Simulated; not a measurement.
## Relaxing CdCl2-type LuSe2

Level of theory: DFT, PBE, scalar-relativistic, no spin polarisation; plane waves to 420 eV with PAW datasets, Γ-centred 10×10×10 mesh, 0.05 eV Gaussian smearing; PAW files: the program's generated set soft_2.

The structure was built from a prototype; whether the compound forms in it isn't claimed.

The start:

```xyz
3
Lattice="2.0734 1.1971 6.2686 -2.0734 1.1971 6.2686 0.0000 -2.3941 6.2686" Properties=species:S:1:pos:R:3 pbc="T T T"
Lu    0.0000    0.0000    0.0000
Se    0.0000    0.0000    4.7390
Se    0.0000    0.0000   14.0667
```

The steps in volume:

```
run  level    k-mesh                    kind  V (Å³/atom)  P (GPa)  E − E(final) (meV/atom)  gap on the mesh (eV)
  1    PBE  10×10×10  cell and atoms relaxed        28.45      0.0                      0.0                 metal
  2    PBE  10×10×10  cell and atoms relaxed        28.45      0.0                      0.0                 metal
```

Cell and atoms are those of this level's equilibrium.

The final structure (symmetry read at 0.01 Å). It takes space group R-3m (No. 166, trigonal). Conventional cell: a = 4.091 Å, b = 4.091 Å, c = 17.665 Å, α = 90.00°, β = 90.00°, γ = 120.00°. Around Lu (site symmetry -3m) lie 6 Se at 2.79 Å. Se (site symmetry 3m) is surrounded by 3 Lu at 2.79 Å. (Shells end 15 % past the nearest neighbour.)

```tsv
atom	site	symmetry	x	y	z
Lu	3a	-3m	0.0000	0.0000	0.0000
Se	6c	3m	0.3333	0.6667	0.9160
```

At the final geometry the gap, band path included, is zero (metallic). Against the elements' standard states, run alike and uncorrected, the formation energy is -1.23 eV/atom. The runs in the table took roughly 4 core-minutes.

**Why it comes out so.**

The calculation's cell holds 57 valence electrons, an odd number. Without magnetic order each band takes two, so one stays part-filled and the crystal must be a metal. (Only strong correlation, outside this picture, could make a Mott insulator of it.) A formal count (Lu³⁺, Se²⁻) falls 1 electron a formula unit short of closing the anions' shells, so the anion bands keep holes, which fits the metal found.

These numbers lack spin–orbit coupling. Spin polarisation wasn't tried. The structure is layered, and this functional has no dispersion term, so the layers' spacing is poorly fixed, often too long, and so is what hangs on it.

Hardware used for the timed run behind this: 2 threads of Arm Neoverse V2. The host was shared, and the program was a development build.
